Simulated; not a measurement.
A starting guess for NbRu:

```
CELL_PARAMETERS angstrom
      4.82280     0.00000     0.00000
      0.00000     2.80910     0.00000
     -1.68870     0.00000     6.74730
ATOMIC_POSITIONS crystal
  Nb 0.74452 0.00000 0.33483
  Nb 0.25548 0.00000 0.66517
  Nb 0.00000 0.00000 0.00000
  Ru 0.50000 0.50000 0.00000
  Ru 0.25626 0.50000 0.33249
  Ru 0.74374 0.50000 0.66751
```

### Question
What pressure and largest force component does r²SCAN in a plane-wave PAW code find here?

### Answer
8.3 GPa and 0.71 eV/Å.

### Question
Cell and atoms are relaxed under the start's symmetry. What changes?

### Answer
The volume grows by 3.5 % and the energy changes by -153 meV/atom; space group P2/m. Structure at the end of this first relaxation, on a coarse k-mesh:
```
CELL_PARAMETERS angstrom
      4.57772     0.00000     0.02309
      0.00000     3.06162     0.00000
     -1.57058     0.00000     6.74465
ATOMIC_POSITIONS crystal
  Nb 0.68862 0.00000 0.32377
  Nb 0.31138 0.00000 0.67623
  Nb 0.00000 0.00000 0.00000
  Ru 0.50000 0.50000 0.00000
  Ru 0.20437 0.50000 0.34863
  Ru 0.79563 0.50000 0.65137
```

The start of the workflow was typed in or built on a structure type; neither database checked (COD, Materials Project) lists it. COD files the formula under space group No. 123, 221. Its standing as an ambient phase is unchecked. The r²SCAN relaxation kept the symmetry of its start; its stability against distortions is not shown here. No spin polarisation was allowed.

Potentials: the later of the program's two PAW sets.
